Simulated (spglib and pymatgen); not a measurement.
BaS₂ in C2/c

Space group C2/c (No. 15); a = 9.3713 Å, b = 4.8074 Å, c = 9.1043 Å, α = 90.00°, β = 117.96°, γ = 90.00°

```tsv
atom	site	symmetry	x	y	z
Ba	4e	2	0.0000	0.1424	0.7500
S	8f	1	0.1617	0.6463	0.0204
```

Task: What layers does a cut along (001) meet, and what is the surface unit cell?

Result: Surface mesh 4.807 Å × 5.266 Å, angle 117.2°, area 22.53 Å². The stacking repeats (up to a lateral shift) every 8.041 Å. Layers (atoms within 0.1 Å grouped), per mesh:

```
layer  height (Å)  atoms  gap to next (Å)
-----  ----------  -----  ---------------
1            0.00     Ba             1.85
2            1.85      S             0.33
3            2.17      S             1.85
4            4.02     Ba             1.85
5            5.87      S             0.33
6            6.19      S             1.85
```

Structure: Materials Project mp-684, relaxed with DFT. Worked out with spglib and pymatgen to 0.01 Å.
